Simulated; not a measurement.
A run. Input:

Input:
```yaml
crystal:
  lattice:
    - [0.0, 4.11342, 4.11342]
    - [4.11342, 0.0, 4.11342]
    - [4.11342, 4.11342, 0.0]
  atoms:
    - { symbol: Mg, position: [0.75, 0.75, 0.75] }
    - { symbol: Mg, position: [0.5, 0.5, 0.5] }
    - { symbol: Mg, position: [0.125, 0.625, 0.125] }
    - { symbol: Mg, position: [0.125, 0.125, 0.125] }
    - { symbol: Mg, position: [0.625, 0.125, 0.125] }
    - { symbol: Mg, position: [0.125, 0.125, 0.625] }
kpoints:
  mp_grid: { grid: [7, 7, 7] }
basis: { xc_grid: 2 }
hamiltonian:
  xc: pbe
  pseudopotentials: { paw: { folder: ./paw }, kind: paw }
scf:
  occupations: { method: gaussian, width: 0.1 }
relax:
  f_tol: 0.02
  max_steps: 150
  cell: {}
output: { eigenvalues: true }
```

Output (shortened):

```
Pseudopotential: Mg, paw, valence charge 10
Functional definition: PBE
Crystal: 6 atoms, lattice volume = 139.200 Å³
Basis set: ecut = 420 eV, 2733 PW (Γ), exchange–correlation on 80×80×80 points (8 copies of the dense FFT grid, shifted against one another)
Bands: 36, of which v1, the nominal top of the filled ones, is band 30 counted from 1 (29 counted from 0)
Symmetry: 48 space group operations
Space group: Fd-3m (ITA 227), of the structure as read, at distance tolerance 5.2e-5 Å
k-points: 20 of 343
SCF iter   1: F=—  HF=-11542.452911 eV  |F-HF|=—  |Δ(HF+E_count)|=         —  Δρ=1.51e-2  dr2=5.42e-1  ethr=3.10e-3  ⟨swp⟩=8.6  Hψ=3113  notcnv=0
preconditioner: auto → Kerker (q_TF=auto, 2.371 Å⁻¹)
SCF iter   2: F=—  HF=-11542.413032 eV  |F-HF|=—  |Δ(HF+E_count)|=   3.99e-2  Δρ=1.07e-2  dr2=2.77e-1  ethr=9.03e-4  ⟨swp⟩=2.0  Hψ=957  notcnv=0  defer=17
SCF iter   3: F=—  HF=-11542.350303 eV  |F-HF|=—  |Δ(HF+E_count)|=   6.27e-2  Δρ=1.69e-3  dr2=4.00e-3  ethr=4.61e-4  ⟨swp⟩=2.0  Hψ=904  notcnv=0  defer=17
SCF iter   4: F=—  HF=-11542.349961 eV  |F-HF|=—  |Δ(HF+E_count)|=   3.42e-4  Δρ=3.77e-4  dr2=2.96e-4  ethr=6.66e-6  ⟨swp⟩=2.9  Hψ=1211  notcnv=0  defer=17
SCF iter   5: F=—  HF=-11542.349861 eV  |F-HF|=—  |Δ(HF+E_count)|=   1.01e-4  Δρ=1.30e-4  dr2=3.66e-5  ethr=4.93e-7  ⟨swp⟩=3.0  Hψ=1332  notcnv=0  defer=17
SCF iter   6: F=—  HF=-11542.349867 eV  |F-HF|=—  |Δ(HF+E_count)|=   5.95e-6  Δρ=2.26e-5  dr2=1.05e-6  ethr=6.10e-8  ⟨swp⟩=2.0  Hψ=845  notcnv=0  defer=21
SCF iter   7: F=-11542.349866 eV  HF=-11542.349866 eV  |F-HF|=3.91e-8  |Δ(HF+E_count)|=   2.55e-7  Δρ=5.88e-6  dr2=6.64e-8  ethr=1.67e-10  ⟨swp⟩=9.4  Hψ=3460  notcnv=0
SCF 1 converged in 7 iterations: F = -11542.349866 eV  dr2 = 6.64e-8
relax step   1: F+E_penalty+E_count = -11542.34986628 eV  Δ(F+E_penalty+E_count) = +0.000e0 eV  max|allowed force component| = 1.735e-18 eV/Å  Δτ_max = 0.0000 Å  P = +0.963 GPa  Ω = 139.200 Å³  (7 SCF iters, dr2 threshold 1.00e-7 eV, accepted)
Crystal: 6 atoms, lattice volume = 142.264 Å³
iter 1 solved again at ethr=6.52e-7 eV; its pass at ethr=3.10e-3 eV (dr2=3.91e-4 eV) is discarded
SCF iter   1: F=—  HF=-11542.360726 eV  |F-HF|=—  |Δ(HF+E_count)|=         —  Δρ=3.12e-4  dr2=3.90e-4  ethr=6.52e-7  ⟨swp⟩=2.0  Hψ=3477  notcnv=0
preconditioner: auto → Kerker (q_TF=auto, 2.363 Å⁻¹)
SCF iter   2: F=—  HF=-11542.360581 eV  |F-HF|=—  |Δ(HF+E_count)|=   1.44e-4  Δρ=2.18e-4  dr2=1.94e-4  ethr=6.50e-7  ⟨swp⟩=1.1  Hψ=728  notcnv=0
SCF iter   3: F=—  HF=-11542.360496 eV  |F-HF|=—  |Δ(HF+E_count)|=   8.49e-5  Δρ=4.80e-5  dr2=1.05e-5  ethr=3.23e-7  ⟨swp⟩=2.0  Hψ=834  notcnv=0
SCF iter   4: F=-11542.360492 eV  HF=-11542.360493 eV  |F-HF|=4.09e-7  |Δ(HF+E_count)|=   3.55e-6  Δρ=1.03e-5  dr2=4.41e-7  ethr=1.00e-9  ⟨swp⟩=4.4  Hψ=3325  notcnv=0
SCF 2 converged in 4 iterations: F = -11542.360492 eV  dr2 = 4.41e-7
relax step   2: F+E_penalty+E_count = -11542.36049249 eV  Δ(F+E_penalty+E_count) = -1.063e-2 eV  max|allowed force component| = 3.103e-17 eV/Å  Δτ_max = 0.0000 Å  P = +0.178 GPa  Ω = 142.264 Å³  energy of the carried Pulay correction = -1.434e-4 eV  (4 SCF …
Crystal: 6 atoms, lattice volume = 142.975 Å³
Basis set: ecut = 420 eV, 2741 PW (Γ), exchange–correlation on 80×80×80 points (8 copies of the dense FFT grid, shifted against one another)
iter 1 solved again at ethr=4.02e-8 eV; its pass at ethr=3.10e-3 eV (dr2=2.41e-5 eV) is discarded
SCF iter   1: F=—  HF=-11542.360878 eV  |F-HF|=—  |Δ(HF+E_count)|=         —  Δρ=7.26e-5  dr2=2.43e-5  ethr=4.02e-8  ⟨swp⟩=2.1  Hψ=3284  notcnv=0
preconditioner: auto → Kerker (q_TF=auto, 2.361 Å⁻¹)
SCF iter   2: F=—  HF=-11542.360874 eV  |F-HF|=—  |Δ(HF+E_count)|=   4.21e-6  Δρ=5.01e-5  dr2=1.19e-5  ethr=4.02e-8  ⟨swp⟩=1.1  Hψ=728  notcnv=0
SCF iter   3: F=—  HF=-11542.360869 eV  |F-HF|=—  |Δ(HF+E_count)|=   4.84e-6  Δρ=1.11e-5  dr2=5.72e-7  ethr=1.98e-8  ⟨swp⟩=2.0  Hψ=834  notcnv=0
SCF iter   4: F=-11542.360869 eV  HF=-11542.360869 eV  |F-HF|=1.53e-8  |Δ(HF+E_count)|=   2.17e-7  Δρ=2.42e-6  dr2=1.36e-8  ethr=1.31e-10  ⟨swp⟩=3.0  Hψ=2435  notcnv=0
SCF 3 converged in 4 iterations: F = -11542.360869 eV  dr2 = 1.36e-8
relax step   3: F+E_penalty+E_count = -11542.36086865 eV  Δ(F+E_penalty+E_count) = -3.762e-4 eV  max|allowed force component| = 2.448e-17 eV/Å  Δτ_max = 0.0000 Å  P = +0.007 GPa  Ω = 142.975 Å³  energy of the carried Pulay correction = -1.763e-4 eV  (4 SCF …
Crystal: 6 atoms, lattice volume = 142.975 Å³
iter 1 solved again at ethr=5.54e-8 eV; its pass at ethr=3.10e-3 eV (dr2=3.33e-5 eV) is discarded
SCF iter   1: F=—  HF=-11542.360656 eV  |F-HF|=—  |Δ(HF+E_count)|=         —  Δρ=2.55e-4  dr2=1.96e-6  ethr=5.54e-8  ⟨swp⟩=3.9  Hψ=5217  notcnv=0
preconditioner: auto → Kerker (q_TF=auto, 2.361 Å⁻¹)
SCF iter   2: F=—  HF=-11542.360940 eV  |F-HF|=—  |Δ(HF+E_count)|=   2.85e-4  Δρ=1.29e-4  dr2=5.05e-7  ethr=3.26e-9  ⟨swp⟩=2.0  Hψ=789  notcnv=0
SCF iter   3: F=—  HF=-11542.361036 eV  |F-HF|=—  |Δ(HF+E_count)|=   9.56e-5  Δρ=1.06e-6  dr2=1.23e-9  ethr=8.42e-10  ⟨swp⟩=2.0  Hψ=844  notcnv=0
SCF iter   4: F=—  HF=-11542.361036 eV  |F-HF|=—  |Δ(HF+E_count)|=   1.02e-9  Δρ=4.12e-7  dr2=4.20e-10  ethr=1.00e-12  ⟨swp⟩=6.6  Hψ=3178  notcnv=0
SCF iter   5: F=—  HF=-11542.361036 eV  |F-HF|=—  |Δ(HF+E_count)|=  8.55e-11  Δρ=1.56e-7  dr2=6.70e-11  ethr=1.00e-12  ⟨swp⟩=1.9  Hψ=773  notcnv=0
SCF iter   6: F=-11542.361036 eV  HF=-11542.361036 eV  |F-HF|=0.00e0  |Δ(HF+E_count)|=  1.64e-11  Δρ=2.47e-8  dr2=9.19e-13  ethr=1.00e-12  ⟨swp⟩=4.0  Hψ=2106  notcnv=0
SCF 4 converged in 6 iterations: F = -11542.361036 eV  dr2 = 9.19e-13
relax step   4: F+E_penalty+E_count = -11542.36103604 eV  Δ(F+E_penalty+E_count) = -1.674e-4 eV  max|allowed force component| = 2.072e-17 eV/Å  Δτ_max = 0.0000 Å  P = +0.006 GPa  Ω = 142.975 Å³  stress off target by 6.29e-3 GPa  SCF on the basis re-selected …
basis re-selected at this cell: Δ(F+E_penalty+E_count) = -1.674e-4 eV, ΔP = -0.001 GPa vs the last step
the relaxation is at rest under the 48 symmetry operations that the run kept from its start: a minimum is not shown …
SCF converged after 6 iterations
Free energy (F): -11542.361036 eV
Harris-Foulkes:  -11542.361036 eV  (|F-HF|=0.00e0)
Internal energy: -11542.347374 eV  (E = F + TS)
E sigma→0 (E₀):  -11542.354205 eV
Entropy (-TS):   -0.013662 eV (-2.277 meV/atom)
Fermi energy:    5.294111 eV
--- Per-component energies (eV) ---
  E_band       = -2168.019543
  E_kinetic    = 414.233073
  E_local      = -10464.838009  (includes V_loc(G=0)·N_el)
  E_nonlocal   = 1172.951152
  E_hartree    = 3587.255007
  E_xc         = -155.051027
  E_vxc        = -199.977386  (∫ρ·V_xc dr)
  E_paw        = -1808.055634  (= ΣΔE_a)
  E_vpaw       = -264.897527  (= ΣTr[D̂ρ^β])
  E_aug_tail   = -0.000942  (compensation charges beyond the density's cutoff)
  E_ewald      = -4288.840995
  E_smearing   = -0.013662  (= −TS)
  E_closure    =  0.000000  (closes the sum)
  Σ components = -11542.361036   (vs F -11542.361036, Δ=0.00e0)
  [band-id]    e_kinetic+e_local+e_nonlocal+2·e_hartree+e_vxc+e_vpaw+e_augmentation_tail = -2168.019623   (vs E_band -2168.019543, Δ=-8.06e-5)
--- Forces (eV/Å), atoms counted from 1 ---
  atom   1  Mg     0.00000000     0.00000000     0.00000000
  atom   2  Mg     0.00000000     0.00000000     0.00000000
  atom   3  Mg     0.00000000     0.00000000     0.00000000
  atom   4  Mg     0.00000000     0.00000000     0.00000000
  atom   5  Mg     0.00000000     0.00000000     0.00000000
  atom   6  Mg     0.00000000     0.00000000     0.00000000
  max |Σ_I F_I| component: 5.78e-19 eV/Å
--- Stress (GPa, compression-positive) ---
        0.006294       0.000000       0.000000
        0.000000       0.006294       0.000000
        0.000000       0.000000       0.006294
  P = ⅓ Tr σ = 0.0063 GPa (0.063 kbar)
--- Band table (eV; the first three rows and the last of 20) ---
  k-point 0: bands = ["-71.0055", "-71.0052", "-70.6285", "-70.6221", "-70.6221", "-70.6221", "-37.7605", "-37.7605", "-37.7605", "-37.7584", "-37.7584", "-37.7584", "-37.4187", "-37.3957", "-37.3957", "-37.3957", "-37.3893", "-37.3893", "-37.3666", …
  k-point 1: bands = ["-71.0055", "-71.0052", "-70.6283", "-70.6223", "-70.6221", "-70.6221", "-37.7605", "-37.7605", "-37.7605", "-37.7584", "-37.7584", "-37.7584", "-37.4166", "-37.3950", "-37.3949", "-37.3949", "-37.3887", "-37.3887", "-37.3676", …
  k-point 2: bands = ["-71.0055", "-71.0053", "-70.6277", "-70.6230", "-70.6221", "-70.6221", "-37.7606", "-37.7606", "-37.7604", "-37.7585", "-37.7583", "-37.7583", "-37.4117", "-37.3933", "-37.3933", "-37.3922", "-37.3864", "-37.3864", "-37.3707", …
  k-point 19: bands = ["-71.0054", "-71.0054", "-70.6257", "-70.6249", "-70.6221", "-70.6221", "-37.7608", "-37.7608", "-37.7597", "-37.7593", "-37.7581", "-37.7581", "-37.3981", "-37.3917", "-37.3885", "-37.3882", "-37.3825", "-37.3823", "-37.3764", …
--- Relaxed structure (3 steps of the walk, 3 accepted, 1 SCFs on fresh bases) ---
  F+E_penalty+E_count = -11542.36103604 eV   max|allowed force component| = 2.072e-17 eV/Å   (the final SCF, on the basis selected at the relaxed cell)
  cell:  # Å, volume = 142.9750 Å³
    - [0.0, 4.15027305522132, 4.15027305522132]
    - [4.15027305522132, 0.0, 4.15027305522132]
    - [4.15027305522132, 4.15027305522132, 0.0]
  atoms:
    - { symbol: Mg, position: [0.75, 0.75, 0.75] }
    - { symbol: Mg, position: [0.5, 0.5, 0.5] }
    - { symbol: Mg, position: [0.125, 0.6249999999999999, 0.125] }
    - { symbol: Mg, position: [0.125, 0.125, 0.125] }
    - { symbol: Mg, position: [0.6249999999999999, 0.125, 0.125] }
    - { symbol: Mg, position: [0.125, 0.125, 0.6249999999999999] }
```

Cost: very roughly 15 core-seconds on shared cores.

The start of the workflow was typed in or built on a structure type; neither database checked (COD, Materials Project) lists it. It is not the phase usual at ambient conditions (space group No. 194). The PBE relaxation kept the symmetry of its start; whether a distortion lowers the energy is not shown.

Potentials: the earlier of the program's two PAW sets.

The program is a plane-wave DFT code.
